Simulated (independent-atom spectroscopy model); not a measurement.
# X-ray reflectivity of SiO₂ / Ti / Al₂O₃

Simulated: specular X-ray reflectivity by Parratt recursion with Névot-Croce roughness and Henke factors; no beam divergence or background; θ is the grazing angle of incidence, not 2θ. Photon energy 8047.8 eV; layers from the top.

```csv
layer,density (g/cm³),thickness (nm),roughness of its top (nm)
SiO₂,1.88,6.07,0.43
Ti,4.22,1.8,0.39
Al₂O₃,3.95,substrate,0.55
```

(θ (°), log₁₀ R): (0.100, -0.01), (0.150, -0.01), (0.200, -0.02), (0.250, -0.05), (0.300, -0.82), (0.350, -1.94), (0.400, -3.05), (0.450, -3.41), (0.500, -2.98), (0.550, -2.82), (0.600, -2.77), (0.650, -2.79), (0.700, -2.85), (0.750, -2.94), (0.800, -3.07), (0.850, -3.23), (0.900, -3.42), (0.950, -3.67), (1.000, -3.99), (1.050, -4.43), (1.100, -5.18), (1.150, -5.89), (1.200, -4.97), (1.250, -4.58), (1.300, -4.39), (1.350, -4.29), (1.400, -4.26), (1.450, -4.28), (1.500, -4.35), (1.550, -4.45), (1.600, -4.61), (1.650, -4.81), (1.700, -5.09), (1.750, -5.47), (1.800, -6.06), (1.850, -6.57), (1.900, -6.06), (1.950, -5.69), (2.000, -5.49), (2.050, -5.39), (2.100, -5.35), (2.150, -5.36), (2.200, -5.42), (2.250, -5.51), (2.300, -5.65), (2.350, -5.84), (2.400, -6.09), (2.450, -6.42), (2.500, -6.91), (2.550, -7.58), (2.600, -7.38), (2.650, -6.92), (2.700, -6.66), (2.750, -6.52), (2.800, -6.45), (2.850, -6.44), (2.900, -6.47), (2.950, -6.53), (3.000, -6.64), (3.050, -6.79)

The reflectivity stays below one half from 0.3° on. Away from its ends the grid shows 4 minima deeper than 0.02 in log₁₀ R, and log₁₀ R is -6.8 at 3.05°.
